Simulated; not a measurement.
LiNbSe2 in space group P6_3/mmc (No. 194; Se on 4f, Nb on 2b, Li on 2a) at seven volumes, the unnamed program at the PBE+D3(BJ) level (PAW), shape and atoms relaxed at each. One row is withheld.

| V (Å³/atom) | P (GPa) |
|---|---|
| 15.751 | 9.14 |
| 16.271 | 5.55 |
| 16.790 | ? |
| 17.309 | 0.00 |
| 17.829 | -2.13 |
| 18.348 | -3.93 |
| 18.867 | -5.43 |

### Question
Fit the shown pressures and predict the withheld one.

### Answer
P = (3/2)B₀(x^(7/2) − x^(5/2))[1 + (3/4)(B′ − 4)(x − 1)] with x = (V₀/V)^(2/3). Least squares on the six rows gives V₀ = 17.309 Å³/atom, B₀ = 77.4 GPa, B′ = 4.76. At V = 16.790, x = 1.0205 and P = 2.53 GPa. The run itself gave 2.54 GPa.

The cell is a constructed one: a structure type filled with these elements; the Crystallography Open Database copy checked does not list it. Whether it is the stable phase at ambient conditions was not checked. The cell was relaxed with PBE+D3(BJ) under the symmetry of its start; of distortions, only those at the zone centre were tested. No spin polarisation was allowed.

Potentials: the later of the program's two PAW sets.
